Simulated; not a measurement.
# Field gradients of Ba₃In₂MoO₉ from run to run

Cell of run 1: a Materials Project structure (computed, not necessarily an observed phase).

Space group P-3m1 (No. 164); a = 5.9578, c = 7.3199 Å, γ = 120.00°.

```csv
site,Wyckoff,site symmetry,x,y,z
Ba1,1b,-3m.,0.0000,0.0000,0.5000
Ba2,2d,3m.,0.6667,0.3333,0.8167
In,2d,3m.,0.6667,0.3333,0.3344
Mo,1a,-3m.,0.0000,0.0000,0.0000
O7,6i,.m.,0.6885,0.8443,0.8472
O9,3f,.2/m.,0.0000,0.5000,0.5000
```

One atom of each set is listed.

All runs are DFT with the program (plane waves and PAW, scalar-relativistic unless spin–orbit coupling is named, Γ-centred meshes, Fermi–Dirac smearing where given) in this cell.

Run 1: PBE, atoms as given; 420 eV, 4×4×3 k-points, smearing 0.02 eV.
Run 2: r2SCAN, atoms as given; 500 eV, 4×4×3 k-points, smearing 0.02 eV.
Run 3: PBE with spin–orbit coupling, atoms as given; 420 eV, 4×4×3 k-points, smearing 0.02 eV.

```json
{"run": "1", "Ba1 V_zz (η)": "5.72 (0.00)", "In V_zz (η)": "1.88 (0.00)", "O7 V_zz (η)": "4.06 (0.02)", "O9 V_zz (η)": "8.29 (0.00)"}
{"run": "2", "Ba1 V_zz (η)": "?", "In V_zz (η)": "?", "O7 V_zz (η)": "?", "O9 V_zz (η)": "?"}
{"run": "3", "Ba1 V_zz (η)": "5.74 (0.00)", "In V_zz (η)": "1.88 (0.00)", "O7 V_zz (η)": "4.07 (0.02)", "O9 V_zz (η)": "8.31 (0.00)"}
```

V_zz in 10²¹ V/m²; 4 of the 6 sets of like atoms are followed.

Task: Estimate the row of run 2.

Result: Ba1: 5.75 (0.00); In: 1.95 (0.00); O7: 4.16 (0.03); O9: 8.05 (0.01). It lies nearest to run 1, from whose tensors on these sites it differs by 0.29 at most (largest principal value of the difference, on O9). Taken one at a time, the functional (r2SCAN with its higher cutoff) moves the tensors on these sites by up to 0.29 (largest principal value of the change, on O9), spin–orbit coupling by 0.03 (Ba1).

In runs 1, 2, 3 the atoms aren't at the calculated equilibrium (largest force 0.48, 0.61, 0.48 eV/Å). The cell isn't the equilibrium one in run 2 (calculated pressure -6 GPa), and the entry's cell may itself be off.

Timing: 3 timed runs behind this (inputs of 15 atoms) needed 21 s to 3.6 min of wall time each, on one thread of Arm Neoverse V1. Launch command: `dft run input.yaml --threads 1 --pin off --max-ram 2560MiB --backend cpu --events-out ev --progress --plain --runs-dir out`. The hosts were shared, so the times are rough. The program was a development build.
